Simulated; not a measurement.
CsH (rocksalt), relaxed with r2SCAN in a plane-wave code. The symmetry is Fm-3m (No. 225, cubic); a = 6.379 Å in the conventional setting, 32.44 Å³ an atom. Around Cs lie 6 H at 3.19 Å; around H lie 6 Cs at 3.19 Å.

The axes x, y and z are those of this cell:
```
Cs H
1.0
     0.00000    3.18927    3.18927
     3.18927    0.00000    3.18927
     3.18927    3.18927    0.00000
Cs H
1 1
Direct
  0.00000 0.00000 0.00000
  0.50000 0.50000 0.50000
```

Unstrained: The PBE gap is direct at L: 2.332 eV. r2SCAN gives a direct gap of 2.682 eV at L. The HSE06 gap is direct at L: 3.261 eV. Meshes: PBE 8×8×8, r2SCAN 8×8×8, HSE06 6×6×6. Strains are changes of length per length, and xy shears are angles. After each strain the atoms were relaxed again with r2SCAN within the symmetry that the strain leaves, so tilts or polar shifts that break it weren't tested; points keep the names that they have in the unstrained zone. Calculated for a static, non-magnetic cell.

**Question.** One strain changed the r2SCAN stress by xx -0.58, yy -0.58, zz -0.12 GPa (compression positive) and the gap by +0.046 eV (PBE), +0.047 eV (r2SCAN), +0.039 eV (HSE06). Which kind of strain was it, and roughly how large?

**Answer.** Biaxial +2.54 % in x and y, z held. The pattern of the stress gives the kind; the size needs the stiffness, so it is an estimate.

**Question.** Apply xy shear, engineering strain (angle) -1.33 %. How far does the gap move, against the unstrained cell?

**Answer.** PBE: the gap goes from 2.332 to 2.325 eV (-0.007 eV); the edges move from L to L → L [(0, -1/2, 0)]; least and direct gap lie within 0.04 eV, so its kind isn't settled. r2SCAN: the gap goes from 2.682 to 2.678 eV (-0.004 eV). HSE06: the gap goes from 3.261 to 3.254 eV (-0.007 eV); the edges move from L to L → L [(0, -1/2, 0)]; least and direct gap lie within 0.04 eV, so its kind isn't settled. The r2SCAN energy rises by 0.1 meV an atom.

**Question.** For epitaxial -2.29 % in the plane normal to [111], how far does the free direction move, and what happens to the gap?

**Answer.** The normal strain at zero normal stress is +1.83 %, 0.80 of the in-plane strain with the sign turned. PBE: the gap goes from 2.332 to 2.274 eV (-0.058 eV); it turns from direct (L) to indirect (L → L [(1/2, 1/2, 1/2)]); least and direct gap lie within 0.04 eV, so its kind isn't settled. r2SCAN: the gap goes from 2.682 to 2.643 eV (-0.039 eV); the edges move from L to L → L [(1/2, 1/2, 1/2)]; least and direct gap lie within 0.04 eV, so its kind isn't settled. HSE06: the gap goes from 3.261 to 3.210 eV (-0.051 eV); it turns from direct (L) to indirect (L → L [(1/2, 1/2, 1/2)]); least and direct gap lie within 0.04 eV, so its kind isn't settled.

Spin-orbit coupling is left out.

The meshes of the hybrids are coarse, so their gaps aren't converged to the digits shown.

Wall-clock times with 2 atoms in the input: PBE single point (4 runs), 0.91 to 1.5 s each; r2SCAN single point (4 runs), 2.4 to 4.5 s each; HSE06 single point (4 runs), 33 to 97 s each. They ran on 2 to 4 threads of Arm Neoverse N1 (where recorded). Launch command of the longest: `dft run input.yaml --threads 2 --pin off --max-ram 2211MiB --backend cpu --events-out ev --progress --plain --runs-dir out`. The times give a sense of scale, and aren't a controlled comparison. Some hosts were shared, so the times are rough. The program was a development build.
